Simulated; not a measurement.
Unnamed-code input:

Unnamed-code input:
```yaml
crystal:
  lattice:
    - [3.7429820116, 0.0, 0.0]
    - [-1.8714910058, 3.241517508, 0.0]
    - [0.0, 0.0, 18.3742315279]
  atoms:
    - { symbol: Zn, position: [0.3333333333, 0.6666666667, 0.8333157182] }
    - { symbol: Zn, position: [0.6666666667, 0.3333333333, 0.3333157182] }
    - { symbol: Zn, position: [0.6666666667, 0.3333333333, 0.6669068057] }
    - { symbol: Zn, position: [0.3333333333, 0.6666666667, 0.1669068057] }
    - { symbol: Zn, position: [0.0, 0.0, 0.5000452453] }
    - { symbol: Zn, position: [0.0, 0.0, 0.0000452453] }
    - { symbol: S, position: [0.3333333333, 0.6666666667, 0.9580742993] }
    - { symbol: S, position: [0.6666666667, 0.3333333333, 0.4580742993] }
    - { symbol: S, position: [0.6666666667, 0.3333333333, 0.7915962642] }
    - { symbol: S, position: [0.3333333333, 0.6666666667, 0.2915962642] }
    - { symbol: S, position: [0.0, 0.0, 0.6250616674] }
    - { symbol: S, position: [0.0, 0.0, 0.1250616674] }
kpoints:
  mp_grid: { grid: [9, 9, 2] }
basis: { xc_grid: 2 }
hamiltonian:
  xc: lda
  pseudopotentials: { kind: paw }
scf:
  occupations: { method: gaussian, width: 0.01 }
relax:
  f_tol: 0.002
  max_steps: 60
  cell: { stress_tol: 0.015 }
output: { eigenvalues: true }
```

Output (shortened):

```
Relaxation: its limit of steps is 60 (relax.max_steps)
Pseudopotentials: kind: paw
Pseudopotential: Zn, paw, valence charge 12
Pseudopotential: S, paw, valence charge 6
Functional definition: SPW92
Crystal: 12 atoms, lattice volume = 222.933 Å³
Basis set: ecut = 420 eV, 4369 PW (Γ), exchange–correlation on 54×54×250 points (8 copies of the dense FFT grid, shifted against one another)
Bands: 66, of which v1, the nominal top of the filled ones, is band 54 counted from 1 (53 counted from 0)
Symmetry: 12 space group operations
Space group: P63mc (ITA 186), of the structure as read, at distance tolerance 6.1e-5 Å
k-points: 24 of 162
PAW frozen core: Zn, regenerated for the run's functional, and the local potential with it
PAW frozen core: S, regenerated for the run's functional, and the local potential with it
Initial wavefunctions: pseudopotential atomic-orbital guess
Eigensolver: davidson
Functional: x = slater, c = lda
all-band conjugate gradients solve this SCF's bands
SCF 1 converged in 7 iterations: F = -24704.624854 eV  dr2 = 7.29e-8
relax step   1: F+E_penalty+E_count = -24704.62485431 eV  Δ(F+E_penalty+E_count) = +0.000e0 eV  max|allowed force component| = 8.151e-3 eV/Å  Δτ_max = 0.0000 Å  P = -0.005 GPa  Ω = 222.933 Å³  (7 SCF iters, dr2 threshold 1.00e-7 eV, accepted)
density extrapolation: transplant  |δρ|_rms = 2.706e-2 e/Å³  SAD shift = 6.651e-4 e/Å³
Crystal: 12 atoms, lattice volume = 222.926 Å³
Initial density: handed on by an earlier stage of this run
Initial wavefunctions: those handed on with the density
SCF 2 converged in 4 iterations: F = -24704.624868 eV  dr2 = 3.19e-9
relax step   2: F+E_penalty+E_count = -24704.62486753 eV  Δ(F+E_penalty+E_count) = -1.322e-5 eV  max|allowed force component| = 5.366e-3 eV/Å  Δτ_max = 0.0002 Å  P = -0.002 GPa  Ω = 222.926 Å³  energy of the carried Pulay correction = +2.709e-6 eV  (4 SCF …
density extrapolation: transplant  |δρ|_rms = 2.706e-2 e/Å³  SAD shift = 1.970e-3 e/Å³
Crystal: 12 atoms, lattice volume = 222.924 Å³
SCF 3 converged in 5 iterations: F = -24704.624877 eV  dr2 = 3.16e-10
relax step   3: F+E_penalty+E_count = -24704.62487677 eV  Δ(F+E_penalty+E_count) = -9.243e-6 eV  max|allowed force component| = 7.535e-4 eV/Å  Δτ_max = 0.0005 Å  P = -0.001 GPa  Ω = 222.924 Å³  energy of the carried Pulay correction = +3.529e-6 eV  (5 SCF …
Crystal: 12 atoms, lattice volume = 222.924 Å³
Initial wavefunctions: pseudopotential atomic-orbital guess (no wavefunctions were taken with the density)
SCF 4 converged in 6 iterations: F = -24704.624862 eV  dr2 = 3.08e-12
relax step   4: F+E_penalty+E_count = -24704.62486191 eV  Δ(F+E_penalty+E_count) = +1.486e-5 eV  max|allowed force component| = 7.552e-4 eV/Å  Δτ_max = 0.0000 Å  P = -0.001 GPa  Ω = 222.924 Å³  stress off target by 9.68e-4 GPa  SCF on the basis re-selected at …
SCF converged after 6 iterations
Stability not checked: this state was not tested for a lower state beside it, because too few of the mixer's solves of this state at the end of the SCF gave a …
Free energy (F): -24704.624862 eV
Harris-Foulkes:  -24704.624862 eV  (|F-HF|=0.00e0)
Internal energy: -24704.624862 eV  (E = F + TS)
E sigma→0 (E₀):  -24704.624862 eV
Fermi energy:    7.396594 eV
--- Per-component energies (eV) ---
  E_band       = 53.033871
  E_kinetic    = 1441.599789
  E_local      = -12044.674885  (includes V_loc(G=0)·N_el)
  E_nonlocal   = 3875.664820
  E_hartree    = 5025.680112
  E_xc         = -1395.624915
  E_vxc        = -853.932427  (∫ρ·V_xc dr)
  E_paw        = -13948.224256  (= ΣΔE_a)
  E_vpaw       = -2416.981335  (= ΣTr[D̂ρ^β])
  E_aug_tail   = -0.002208  (compensation charges beyond the density's cutoff)
  E_ewald      = -7669.305352
  E_core_change = 10.262033  (= ΣΔE_core)
  E_smearing   =  0.000000  (= −TS)
  E_closure    = 0.000000  (closes the sum)
  Σ components = -24704.624862   (vs F -24704.624862, Δ=0.00e0)
--- Forces (eV/Å), atoms counted from 1 ---
  atom   1  Zn     0.00000000     0.00000000     0.00004271
  atom   2  Zn     0.00000000     0.00000000     0.00004271
  atom   3  Zn     0.00000000     0.00000000     0.00050104
  atom   4  Zn     0.00000000     0.00000000     0.00050104
  atom   5  Zn     0.00000000     0.00000000    -0.00004239
  atom   6  Zn     0.00000000     0.00000000    -0.00004239
  atom   7  S      0.00000000     0.00000000    -0.00075519
  atom   8  S      0.00000000     0.00000000    -0.00075519
  atom   9  S      0.00000000     0.00000000    -0.00008200
  atom  10  S      0.00000000     0.00000000    -0.00008200
  atom  11  S      0.00000000     0.00000000     0.00033588
  atom  12  S      0.00000000     0.00000000     0.00033588
  max |Σ_I F_I| component: 9.46e-8 eV/Å
--- Stress (GPa, compression-positive) ---
       -0.000968       0.000000       0.000000
        0.000000      -0.000968       0.000000
        0.000000       0.000000      -0.000309
  P = ⅓ Tr σ = -0.0007 GPa (-0.007 kbar)
  The stress holds the Pulay correction. Without it, at fixed plane waves, as pw.x and ABINIT print it: P = -0.0594 GPa
  The stress includes an estimate of the error left by incomplete SCF convergence (largest component  0.0000 GPa; it does not cover the PAW one-centre terms).
--- Band table (eV; the first three rows and the last of 24) ---
  k-point 0: bands = ["-7.2543", "-7.0296", "-7.0192", "-6.5023", "-6.4911", "-6.1861", "-0.4404", "-0.4254", "-0.4225", "-0.4196", "-0.4196", "-0.3993", "-0.3993", "-0.3743", "-0.3743", "-0.3347", "-0.3347", "-0.3229", "-0.3229", "-0.3044", "-0.3044", …
  k-point 1: bands = ["-7.1945", "-7.1945", "-6.7736", "-6.7736", "-6.2732", "-6.2732", "-0.4312", "-0.4312", "-0.4121", "-0.4121", "-0.4121", "-0.4121", "-0.4000", "-0.4000", "-0.3552", "-0.3552", "-0.3552", "-0.3552", "-0.3103", "-0.3103", "-0.3103", …
  k-point 2: bands = ["-7.1606", "-6.9427", "-6.9324", "-6.4350", "-6.4237", "-6.1333", "-0.4514", "-0.4449", "-0.4241", "-0.4076", "-0.4011", "-0.3788", "-0.3690", "-0.3594", "-0.3538", "-0.3458", "-0.3372", "-0.3096", "-0.3023", "-0.2977", "-0.2767", …
  k-point 23: bands = ["-5.9254", "-5.9254", "-5.9147", "-5.9147", "-5.9005", "-5.9005", "-0.3468", "-0.3468", "-0.3147", "-0.3147", "-0.2597", "-0.2597", "-0.1921", "-0.1921", "-0.1677", "-0.1677", "-0.1370", "-0.1370", "0.0119", "0.0119", "0.0557", …
  band table: 66 of 66 bands, residual norms ≤ 1.0e-3 eV
--- Relaxed structure (3 steps of the walk, 3 accepted, 1 SCFs on fresh bases) ---
  F+E_penalty+E_count = -24704.62486191 eV   max|allowed force component| = 7.552e-4 eV/Å   (the final SCF, on the basis selected at the relaxed cell)
to start a new deck from the relaxed geometry:
  cell:  # Å, volume = 222.9238 Å³
    - [3.7428695948872064, 0.0, 0.0]
    - [-1.8714347974436032, 3.241420152224691, 0.0]
    - [0.0, 0.0, 18.374539229606896]
  atoms:
    - { symbol: Zn, position: [0.3333333333333333, 0.6666666666666666, 0.8332978040813543] }
    - { symbol: Zn, position: [0.6666666666666666, 0.3333333333333333, 0.33329780408135423] }
    - { symbol: Zn, position: [0.6666666666666666, 0.3333333333333333, 0.6668726507413604] }
    - { symbol: Zn, position: [0.3333333333333333, 0.6666666666666666, 0.16687265074136026] }
    - { symbol: Zn, position: [0.0, 0.0, 0.5000235605049218] }
    - { symbol: Zn, position: [0.0, 0.0, 2.356050492173758e-5] }
    - { symbol: S, position: [0.3333333333333333, 0.6666666666666666, 0.9580930419107732] }
    - { symbol: S, position: [0.6666666666666666, 0.3333333333333333, 0.458093041910773] }
    - { symbol: S, position: [0.6666666666666666, 0.3333333333333333, 0.7916218890329946] }
    - { symbol: S, position: [0.3333333333333333, 0.6666666666666666, 0.2916218890329945] }
    - { symbol: S, position: [0.0, 0.0, 0.6250910538285965] }
    - { symbol: S, position: [0.0, 0.0, 0.12509105382859637] }
```

Cost: about 100 core-seconds (a rough figure) on shared cores.

Space group P6_3mc (6H polytype). The workflow started from a Materials Project entry (that database holds measured and hypothetical structures alike). Its sites differ from those of the usual phase in this space group: another stacking or structure type. Symmetry was held in the LDA relaxation; whether a distortion lowers the energy is not shown.

Potentials: the later of the program's two PAW sets.

The unnamed code is a plane-wave DFT program.
